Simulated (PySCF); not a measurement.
# Data sheet of HFPb (SMILES [F][PbH])

**Molecular properties.** Dipole moment: 3.66 D (PBE/def2-TZVPD, PySCF) [1]. Dipole moment: 3.90 D (PBE0/def2-TZVPD, PySCF) [1]. Highest occupied level: -6.08 eV (PBE/def2-TZVPD, PySCF) [1]. Highest occupied level: -7.18 eV (PBE0/def2-TZVPD, PySCF) [1]. Mean static polarisability: 46.4 bohr³ (PBE/def2-TZVPD, PySCF) [1]. Mean static polarisability: 44.6 bohr³ (PBE0/def2-TZVPD, PySCF) [1]. Orbital gap: 2.45 eV (PBE/def2-TZVPD, PySCF) [1]. Orbital gap: 4.28 eV (PBE0/def2-TZVPD, PySCF) [1].

[1] gas phase, geometry B3LYP-D3(BJ)/def2-TZVP.

Levels differ between rows, so values are not all on one footing.
